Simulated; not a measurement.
MgInGaO₄ (R3m), relaxed with PBEsol (plane waves, PAW): a = b = 3.344 Å, c = 25.298 Å, α = β = 90.00°, γ = 120.00°.

| Property | Result |
|---|---|
| gap (eV) | 2.07 |
| ΔH_f (eV/atom) | -2.03 |
| electron conductivity mass (mₑ) | 0.24 |

Question: The same phase is relaxed and computed with r²SCAN in the same code. What are the cell and these values now?

Answer: a = 3.3374 Å, b = 3.3374 Å, c = 25.2846 Å, α = 90.00°, β = 90.00°, γ = 120.00°.

gap (eV): 2.76
ΔH_f (eV/atom): -2.22
electron conductivity mass (mₑ): 0.27

Constructed cells (a structure type filled with these elements, in neither database checked): MgInGaO4, R3m (Pearson symbol hR7). All cells were relaxed under the symmetry of their starts (and spin orders); stability against distortions was not tested throughout. Scalar-relativistic: spin–orbit coupling is off unless named, which matters more the heavier the elements.

Potentials: the earlier of the program's two PAW sets. The files were generated under PBE; for other functionals the program regenerates the frozen cores, and for LDA and PBEsol the local potential too.

The program is a plane-wave DFT code.

Formation energies count from the lowest solids of the elements computed at the same level, not from gases.
